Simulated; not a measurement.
The relaxed structure here is a generated cell of NbN: the first start was made by placing the elements on the sites of a structure type, and the end was not matched to a known phase here, so it may be hypothetical. Known forms of NbN include space group No. 225.

A relaxed structure of NbN. Space group Imma (No. 74). Calculation: PBEsol (plane waves to 420 eV, PAW, scalar-relativistic).

```cif
data_N12Nb12
_chemical_formula_sum 'Nb12 N12'
_space_group_name_H-M_alt 'Imma'
_space_group_IT_number 74
_space_group_name_Hall '-I 2b 2'
_cell_length_a 5.84497
_cell_length_b 8.85771
_cell_length_c 6.18619
_cell_angle_alpha 90.000
_cell_angle_beta 90.000
_cell_angle_gamma 90.000
loop_
_atom_site_label
_atom_site_type_symbol
_atom_site_symmetry_multiplicity
_atom_site_Wyckoff_symbol
_atom_site_fract_x
_atom_site_fract_y
_atom_site_fract_z
_atom_site_occupancy
Nb1 Nb 4 a 0.00000 0.00000 0.00000 1
Nb2 Nb 4 b 0.00000 0.00000 0.50000 1
Nb3 Nb 4 e 0.00000 0.25000 0.25399 1
N1 N 4 e 0.00000 0.25000 0.56262 1
N2 N 8 g 0.25000 0.05545 0.25000 1
```
(The calculation used a cell of 12 atoms; values per cell refer to that cell.)

| Item | Value |
|---|---|
| Volume per atom | 13.34 Å³ |
| Band gap | no gap (metallic) |
| Density of states at the Fermi level | about 0.75 states/eV/atom (0.05 eV Fermi–Dirac broadening, 11×11×11 k-mesh) |
| Shortest distances | N–Nb 1.91 Å; Nb–Nb 2.69 Å; N–N 2.92 Å |
| k-mesh | 11×11×11 |

Band energies at high-symmetry points (eV from the Fermi level; labels of this space group; no spin-orbit coupling), from −5 eV up to 1.7 eV:

```json
[
 {"point": "Γ", "energies": "-4.33 -4.20 -3.79 -3.46 -2.85 -2.80 -2.68 -2.52 -2.39 -2.04 -1.64 -1.29 -1.15 -1.00 0.36 0.68 0.89 0.93 1.03 1.14 1.57 1.63"},
 {"point": "X", "energies": "-4.45 -4.24 -4.17 -3.96 -3.84 -3.70 -3.59 -3.22 -3.10 -2.94 -2.30 -2.30 -1.82 -1.45 -0.80 -0.09 -0.06 0.22 0.75 0.93 1.21 1.32 1.57 1.57"},
 {"point": "F0", "energies": "-4.82 -4.68 -4.59 -4.58 -4.47 -3.66 -3.34 -3.18 -3.01 -2.76 -2.21 -2.09 -1.37 -0.94 -0.47 0.10 0.12 0.28 0.81 0.96 1.05 1.13 1.19 1.24 1.60"},
 {"point": "Σ0", "energies": "-4.82 -4.68 -4.59 -4.58 -4.47 -3.66 -3.34 -3.18 -3.01 -2.76 -2.21 -2.09 -1.37 -0.94 -0.47 0.10 0.12 0.28 0.81 0.96 1.05 1.13 1.19 1.24 1.60"},
 {"point": "Λ0", "energies": "-4.93 -4.69 -4.62 -4.61 -4.32 -3.78 -3.54 -3.33 -3.13 -2.74 -2.29 -2.27 -1.69 -0.91 -0.70 -0.03 0.24 0.30 0.76 0.87 1.00 1.72"},
 {"point": "G0", "energies": "-4.93 -4.69 -4.62 -4.61 -4.32 -3.78 -3.54 -3.33 -3.13 -2.74 -2.29 -2.27 -1.69 -0.91 -0.70 -0.03 0.24 0.30 0.76 0.87 1.00 1.72"},
 {"point": "R", "energies": "-4.99 -4.60 -4.44 -3.94 -3.61 -3.32 -3.26 -2.50 -1.42 -1.28 -1.11 -0.51 -0.04 0.16 0.19 0.44 0.66 0.67 0.90 0.93 1.02 1.30"},
 {"point": "W", "energies": "-4.80 -4.80 -4.34 -4.34 -3.69 -3.69 -2.85 -2.85 -1.60 -1.60 -0.37 -0.37 0.05 0.05 0.28 0.28 0.78 0.78 0.99 0.99 1.05 1.05 1.50 1.50"}
]
```

No spin polarisation in the result.

The run could not lose the symmetry of its start: the end is stationary, and may be a saddle point rather than a minimum.

It was reached from a disturbed copy of a P6/mmm (No. 191) cell, against which it lies -0.22 eV/atom.
